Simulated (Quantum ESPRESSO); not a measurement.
Field gradients of K2Pb(SO4)2 from a PBE PAW density (pw.x of a modified build of Quantum ESPRESSO, JTH datasets) with the all-electron reconstruction of Petrilli and co-workers, 22.5 Ha, k-mesh 5×5×5 through Γ:

```yaml
crystal:
  lattice:
    - [2.79671, 1.61468, 7.08379]
    - [-2.79671, 1.61468, 7.08379]
    - [0.00000, -3.22937, 7.08379]
  atoms:
    - { symbol: K, position: [0.79628, 0.79628, 0.79628] }
    - { symbol: K, position: [0.20372, 0.20372, 0.20372] }
    - { symbol: Pb, position: [0.00000, 0.00000, 0.00000] }
    - { symbol: S, position: [0.59906, 0.59906, 0.59906] }
    - { symbol: S, position: [0.40094, 0.40094, 0.40094] }
    - { symbol: O, position: [0.72071, 0.72071, 0.28320] }
    - { symbol: O, position: [0.27929, 0.27929, 0.71680] }
    - { symbol: O, position: [0.28320, 0.72071, 0.72071] }
    - { symbol: O, position: [0.71680, 0.27929, 0.27929] }
    - { symbol: O, position: [0.72071, 0.28320, 0.72071] }
    - { symbol: O, position: [0.27929, 0.71680, 0.27929] }
    - { symbol: O, position: [0.33126, 0.33126, 0.33126] }
    - { symbol: O, position: [0.66874, 0.66874, 0.66874] }
```
The geometry is a computed Materials Project entry, not a measured one. It is K2Pb(SO4)2 in R-3m; whether this form has been observed was not checked. Stability against distortions was not tested. Forces on the atoms reach 0.21 eV/Å at this level.

Vzz is the sum of three terms, each taken along its main axis: the smooth valence density, the ions (nucleus and frozen core) with the augmentation charges of all other spheres, and the all-electron minus smooth density in the atom's own sphere. The split hangs on the datasets.  Cores are frozen. Against all-electron runs on small test molecules, this scheme's |Vzz| missed by +10 % on K, −3 % on S, −2 to +6 % on O. Pb had no test against all-electron runs. Spin–orbit coupling is left out, a limit on Pb.

| site | smooth valence density | ions and other spheres | own sphere | Vzz (a.u.) |
|---|---|---|---|---|
| K (atoms 1, 2) | 0.001 | -0.003 | … | … |
| Pb (atom 3) | 0.003 | -0.008 | … | … |
| S (atoms 4, 5) | -0.041 | 0.025 | … | … |
| O1 (atoms 6, 7, 8, 9, 10, 11) | -0.283 | 0.645 | … | … |
| O2 (atoms 12, 13) | -0.364 | 0.724 | … | … |

Task: Some entries are withheld; supply them.

Result: 
- K (atoms 1, 2), own sphere: -0.022
- K (atoms 1, 2), Vzz (a.u.): -0.023
- Pb (atom 3), own sphere: -1.264
- Pb (atom 3), Vzz (a.u.): -1.270
- S (atoms 4, 5), own sphere: -0.079
- S (atoms 4, 5), Vzz (a.u.): -0.095
- O1 (atoms 6, 7, 8, 9, 10, 11), own sphere: 1.036
- O1 (atoms 6, 7, 8, 9, 10, 11), Vzz (a.u.): 1.398
- O2 (atoms 12, 13), own sphere: 1.001
- O2 (atoms 12, 13), Vzz (a.u.): 1.361
